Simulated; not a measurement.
Question: Write an input for a single-point calculation of RaNi3 with PBE (scalar-relativistic), a cutoff of 600 eV (density cutoff 5 times that), a Γ-centred 8×8×8 mesh and Gaussian smearing of 0.05 eV, with collinear spin, starting moments 0.00, 0.80, 0.80, 0.80 μB on the atoms in order. Forces, stress and eigenvalues are wanted, and also Löwdin populations. The structure:
```
Ra Ni
1.0
     4.6288047581    0.0000000000    0.0000000000
     0.0000000000    4.6288047581    0.0000000000
     0.0000000000    0.0000000000    4.6288047581
Ra Ni
1 3
Direct
  0.0000000000 0.0000000000 0.0000000000
  0.0000000000 0.5000000000 0.5000000000
  0.5000000000 0.5000000000 0.0000000000
  0.5000000000 0.0000000000 0.5000000000
```

Answer: 
```yaml
crystal:
  lattice:
    - [4.6288047581, 0.0, 0.0]
    - [0.0, 4.6288047581, 0.0]
    - [0.0, 0.0, 4.6288047581]
  atoms:
    - { symbol: Ra, position: [0.0, 0.0, 0.0] }
    - { symbol: Ni, position: [0.0, 0.5, 0.5], spin: 0.8 }
    - { symbol: Ni, position: [0.5, 0.5, 0.0], spin: 0.8 }
    - { symbol: Ni, position: [0.5, 0.0, 0.5], spin: 0.8 }
basis:
  ecutwfc: 600
  ecutrho_ratio: 5
kpoints:
  mp_grid: { grid: [8, 8, 8] }
hamiltonian:
  xc: pbe
scf:
  occupations: { method: gaussian, width: 0.05 }
output:
  forces: true
  stress: true
  eigenvalues: true
  populations: true
magnetization:
  spin_polarized: true
```

Run as written, it has 74 valence electrons, 3287 plane waves at Γ, 48 symmetry operations and 35 irreducible k-points; it took 15 SCF iterations in all. It took of the order of 60 core-seconds on a shared host.

The cell came from substitution into a structure type; no database entry of this phase was matched, which doesn't show that none exists.
